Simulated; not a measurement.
A run. Input:

Input:
```yaml
crystal:
  lattice:
    - [0.0, 2.656567561, 2.656567561]
    - [2.656567561, 0.0, 2.656567561]
    - [2.656567561, 2.656567561, 0.0]
  atoms:
    - { symbol: Ta, position: [0.0, 0.0, 0.0] }
    - { symbol: W, position: [0.5, 0.5, 0.5] }
kpoints:
  mp_grid: { grid: [10, 10, 10] }
  band_path:
    path:
      - [[0.0, 0.0, 0.0], [0.5, 0.0, 0.5], [0.625, 0.25, 0.625]]  # Γ-X-U
      - [[0.375, 0.375, 0.75], [0.0, 0.0, 0.0], [0.5, 0.5, 0.5], [0.5, 0.25, 0.75], [0.5, 0.0, 0.5]]  # K-Γ-L-W-X
    npoints: 12
basis: { xc_grid: 2 }
hamiltonian:
  xc: pbesol
  pseudopotentials: { paw: { folder: ./paw }, kind: paw_fr }
magnetization: { noncollinear: true, spin_orbit: true }
scf:
  n_extra_bands: 13
  convergence: { dr2_threshold: 0.0000000001 }
  occupations: { method: gaussian, width: 0.05 }
output: { eigenvalues: true }
```

Output (shortened):

```
Pseudopotential: Ta, paw, valence charge 13
Pseudopotential: W, paw, valence charge 14
Functional definition: PBEsol
non-collinear run that drives no moment, with spin-orbit …
Crystal: 2 atoms, lattice volume = 37.497 Å³
Basis set: ecut = 420 eV, 725 PW (Γ), exchange–correlation on 54×54×54 points (8 copies of the dense FFT grid, shifted against one another)
Bands: 40, of which v1, the nominal top of the filled ones, is band 27 counted from 1 (26 counted from 0)
Symmetry: 48 space group operations + 48 with time reversal
k-points: 47 of 1000
Projection manifold: j_resolved (fully-relativistic pseudo-atomic orbitals)
SCF iter   1: F=—  HF=-20109.789873 eV  |F-HF|=—  |Δ(HF+E_count)|=         —  Δρ=9.27e-2  dr2=5.17e0  dr2_m=0.00e0 (ungated)  ethr=3.10e-3  |M|=0.00e0 ∫|m|=0.00e0 μB  |m|>n=0.0e0 m-floor=0.0e0 τ_xc=0.0e0  β_m=0.30  ⟨swp⟩=6.3  Hψ=4401  notcnv=0  defer=14
preconditioner: auto → none
SCF iter   2: F=—  HF=-20109.078042 eV  |F-HF|=—  |Δ(HF+E_count)|=   7.12e-1  Δρ=4.92e-2  dr2=1.36e0  dr2_m=0.00e0 (ungated)  ethr=3.10e-3  |M|=0.00e0 ∫|m|=0.00e0 μB  |m|>n=0.0e0 m-floor=0.0e0 τ_xc=0.0e0  β_m=0.26  ⟨swp⟩=2.9  Hψ=1910  notcnv=0  defer=328
SCF iter   3: F=—  HF=-20108.827110 eV  |F-HF|=—  |Δ(HF+E_count)|=   2.51e-1  Δρ=2.72e-2  dr2=1.29e-1  dr2_m=0.00e0 (ungated)  ethr=3.10e-3  |M|=0.00e0 ∫|m|=0.00e0 μB  |m|>n=0.0e0 m-floor=0.0e0 τ_xc=0.0e0  β_m=0.59  ⟨swp⟩=2.0  Hψ=1154  notcnv=0  defer=328
SCF iter   4: F=—  HF=-20108.799703 eV  |F-HF|=—  |Δ(HF+E_count)|=   2.74e-2  Δρ=6.47e-3  dr2=2.21e-2  dr2_m=0.00e0 (ungated)  ethr=4.78e-4  |M|=0.00e0 ∫|m|=0.00e0 μB  |m|>n=0.0e0 m-floor=0.0e0 τ_xc=0.0e0  β_m=0.79  ⟨swp⟩=2.2  Hψ=1471  notcnv=0  defer=328
SCF iter   5: F=—  HF=-20108.793415 eV  |F-HF|=—  |Δ(HF+E_count)|=   6.29e-3  Δρ=2.29e-3  dr2=2.53e-3  dr2_m=0.00e0 (ungated)  ethr=8.18e-5  |M|=0.00e0 ∫|m|=0.00e0 μB  |m|>n=0.0e0 m-floor=0.0e0 τ_xc=0.0e0  β_m=0.68  ⟨swp⟩=2.0  Hψ=1436  notcnv=0  defer=326
SCF iter   6: F=—  HF=-20108.792475 eV  |F-HF|=—  |Δ(HF+E_count)|=   9.40e-4  Δρ=6.59e-4  dr2=2.07e-4  dr2_m=0.00e0 (ungated)  ethr=9.39e-6  |M|=0.00e0 ∫|m|=0.00e0 μB  |m|>n=0.0e0 m-floor=0.0e0 τ_xc=0.0e0  β_m=0.81  ⟨swp⟩=2.1  Hψ=1173  notcnv=0  defer=322
SCF iter   7: F=—  HF=-20108.792397 eV  |F-HF|=—  |Δ(HF+E_count)|=   7.83e-5  Δρ=8.25e-5  dr2=3.42e-6  dr2_m=0.00e0 (ungated)  ethr=7.67e-7  |M|=0.00e0 ∫|m|=0.00e0 μB  |m|>n=0.0e0 m-floor=0.0e0 τ_xc=0.0e0  β_m=0.87  ⟨swp⟩=2.2  Hψ=1161  notcnv=0  defer=322
SCF iter   8: F=—  HF=-20108.792395 eV  |F-HF|=—  |Δ(HF+E_count)|=   1.93e-6  Δρ=6.76e-6  dr2=1.98e-8  dr2_m=0.00e0 (ungated)  ethr=1.27e-8  |M|=0.00e0 ∫|m|=0.00e0 μB  |m|>n=0.0e0 m-floor=0.0e0 τ_xc=0.0e0  β_m=0.94  ⟨swp⟩=2.1  Hψ=1248  notcnv=0  defer=322
SCF iter  10: F=-20108.792395 eV  HF=-20108.792395 eV  |F-HF|=0.00e0  |Δ(HF+E_count)|=  2.15e-10  Δρ=1.08e-7  dr2=6.14e-12  dr2_m=0.00e0 (ungated)  ethr=1.00e-12  |M|=0.00e0 ∫|m|=0.00e0 μB  |m|>n=0.0e0 m-floor=0.0e0 τ_xc=0.0e0  ⟨swp⟩=7.9  Hψ=3113  notcnv=0
SCF 1 converged in 10 iterations: F = -20108.792395 eV  dr2 = 6.14e-12
NSCF: frozen V_eff on 74 k-points
SCF converged after 10 iterations
Magnetization: |M| = 0.0000 μB,  M = (+0.0000, +0.0000, +0.0000) μB
Absolute magnetization: 0.0000 μB (∫|m|)
  site 0: m = (+0.0000, +0.0000, +0.0000) μB, |m| = 0.0000 μB  (R = 1.10 Å)
  site 1: m = (+0.0000, +0.0000, +0.0000) μB, |m| = 0.0000 μB  (R = 1.10 Å)
Free energy (F): -20108.792395 eV
Harris-Foulkes:  -20108.792395 eV  (|F-HF|=0.00e0)
Internal energy: -20108.790411 eV  (E = F + TS)
E sigma→0 (E₀):  -20108.791403 eV
Entropy (-TS):   -0.001983 eV (-0.992 meV/atom)
Fermi energy:    17.851911 eV
--- Per-component energies (eV) ---
  E_band       = -264.502185
  E_kinetic    = 813.279623
  E_local      = -1344.764067  (includes V_loc(G=0)·N_el)
  E_nonlocal   = -32.748451
  E_hartree    = 516.002121
  E_xc         = -581.630444
  E_vxc        = -460.818800  (∫ρ·V_xc dr)
  E_paw        = -16674.134619  (= ΣΔE_a)
  E_vpaw       = -271.454989  (= ΣTr[D̂ρ^β])
  E_aug_tail   = 0.000214  (compensation charges beyond the density's cutoff)
  E_ewald      = -2805.240631
  E_core_change = 0.445842  (= ΣΔE_core)
  E_smearing   = -0.001983  (= −TS)
  E_closure    = 0.000000  (closes the sum)
  Σ components = -20108.792395   (vs F -20108.792395, Δ=0.00e0)
  [band-id]    e_kinetic+e_local+e_nonlocal+2·e_hartree+e_vxc+e_vpaw+e_augmentation_tail = -264.502228   (vs E_band -264.502185, Δ=-4.33e-5)
--- Band table (eV; the first three rows and the last of 47) ---
  k-point 0: bands = ["-55.4553", "-55.4553", "-49.4444", "-49.4444", "-26.9477", "-26.9477", "-22.3641", "-22.3641", "-17.2402", "-17.2402", "-17.2402", "-17.2402", "-13.5753", "-13.5753", "-13.5753", "-13.5753", "9.8321", "9.8321", "14.2638", "14.2638", …
  k-point 1: bands = ["-55.4548", "-55.4548", "-49.4446", "-49.4446", "-26.9472", "-26.9472", "-22.3694", "-22.3694", "-17.2386", "-17.2386", "-17.2351", "-17.2351", "-13.5970", "-13.5970", "-13.5903", "-13.5903", "10.0796", "10.0796", "14.4072", "14.4072", …
  k-point 2: bands = ["-55.4536", "-55.4536", "-49.4451", "-49.4451", "-26.9458", "-26.9458", "-22.3831", "-22.3831", "-17.2346", "-17.2346", "-17.2216", "-17.2216", "-13.6535", "-13.6535", "-13.6298", "-13.6298", "10.7946", "10.7946", "14.5454", "14.5454", …
  k-point 46: bands = ["-55.4496", "-55.4496", "-49.4450", "-49.4450", "-26.9573", "-26.9573", "-22.4662", "-22.4662", "-17.2761", "-17.2761", "-17.2064", "-17.2064", "-13.6896", "-13.6896", "-13.6478", "-13.6478", "13.9974", "13.9974", "14.4765", "14.4765", …
```

Cost: very roughly 21 core-seconds on shared cores.

Space group Fm-3m (rock salt). The start of the workflow was typed in or built on a structure type; neither database checked (COD, Materials Project) lists it. Whether it is the stable phase at ambient conditions was not checked. The cell was relaxed with PBEsol under the symmetry of its start. At this level the phase is mechanically unstable. No spin polarisation was allowed. Its formation energy is positive at this level, so the cell may be metastable or incomplete.

Potentials: the earlier of the program's two PAW sets. The files were generated under PBE; for other functionals the program regenerates the frozen cores, and for LDA and PBEsol the local potential too.

The program is a plane-wave DFT code.
